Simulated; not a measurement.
A starting guess for BN:

```xyz
4
Lattice="2.5040 0.0000 0.0000 -1.2520 2.1685 0.0000 0.0000 0.0000 6.6612" Properties=species:S:1:pos:R:3 pbc="T T T"
B      0.0000     1.4457     1.6653
B      1.2520     0.7228     4.9959
N      0.0000     1.4457     4.9959
N      1.2520     0.7228     1.6653
```

Problem. What pressure does the unnamed program at the PBE level (PAW) find here?

Solution. 3.3 GPa.

Problem. Cell and atoms are relaxed under the start's symmetry. What changes?

Solution. The volume grows by 25.9 % and the energy changes by -13 meV/atom; space group P6_3/mmc. Structure at the end of this relaxation, on an 11×11×4 k-mesh. It stopped with about 0.05 GPa still pushing the layers apart, and as that direction is very soft, the fully relaxed c axis would be longer:
```xyz
4
Lattice="2.5122 0.0000 0.0000 -1.2561 2.1756 0.0000 0.0000 0.0000 8.3296" Properties=species:S:1:pos:R:3 pbc="T T T"
B      0.0000     1.4504     2.0824
B      1.2561     0.7252     6.2472
N      0.0000     1.4504     6.2472
N      1.2561     0.7252     2.0824
```

Symmetry was held in the PBE relaxation. A crystal of weakly bound layers computed without a dispersion correction: the cell and the soft elastic constants depend strongly on that.

Potentials: the later of the program's two PAW sets.
